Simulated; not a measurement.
CsSnBr$_{3}$:
```cif
data_Br3CsSn
_chemical_formula_sum 'Cs1 Sn1 Br3'
_space_group_name_H-M_alt 'P 1'
_space_group_IT_number 1
_cell_length_a 5.88692
_cell_length_b 5.88692
_cell_length_c 5.88692
_cell_angle_alpha 90.000
_cell_angle_beta 90.000
_cell_angle_gamma 90.000
loop_
_space_group_symop_operation_xyz
  'x, y, z'
loop_
_atom_site_label
_atom_site_type_symbol
_atom_site_fract_x
_atom_site_fract_y
_atom_site_fract_z
_atom_site_occupancy
Cs1 Cs 0.00000 0.00000 0.00000 1
Sn1 Sn 0.50000 0.50000 0.50000 1
Br1 Br 0.50000 0.00000 0.50000 1
Br2 Br 0.00000 0.50000 0.50000 1
Br3 Br 0.50000 0.50000 0.00000 1
```

Relaxed with PBE.

Problem. Decompose the optical modes at the zone centre into irreducible representations, and say which are infrared and Raman allowed.

Solution. Point group m-3m: Γ_opt = 3T1u + T2u. Infrared: T1u. Raman: none.

Problem. Assign frequencies (DFPT, plane-wave PAW PBE; without the LO–TO term).

Solution. T1u 17, T2u 33, T1u 43, T1u 57 cm⁻¹.

Space group Pm-3m (cubic perovskite). Symmetry was held in the PBE relaxation; of distortions, only those at the zone centre were tested. Scalar-relativistic: spin–orbit coupling is off unless named, which matters more the heavier the elements.

Potentials: the later of the program's two PAW sets.
